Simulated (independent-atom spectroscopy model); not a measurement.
Calculated for a thin film: kinematic factor at the mean atomic weight, Rutherford cross section in the laboratory frame with L'Ecuyer screening, area = atoms × cross section. Energy loss, isotope splitting and nuclear resonances are left out, resolution is ideal, and atoms about as light as the ion give no peak. Conditions: 2 MeV ⁷Li ions, scattering angle 120°.

Q: Every element of the compound shows at least one peak. Which elements are present, and in what ratio?

```
energy (keV)  relative intensity
        1284                33.2
        1477               100.0
```

In this model the signal per atom, relative to the largest, is 0.498 for the peak at 1284, 1.00 for the peak at 1477.

A: Ti₂Ga₃. Assignments: 1284 Ti, 1477 Ga. Intensity over signal per atom gives Ti 33.2/0.498 ≈ 67, Ga 100.0/1.00 ≈ 100, in the ratio 2 : 3.
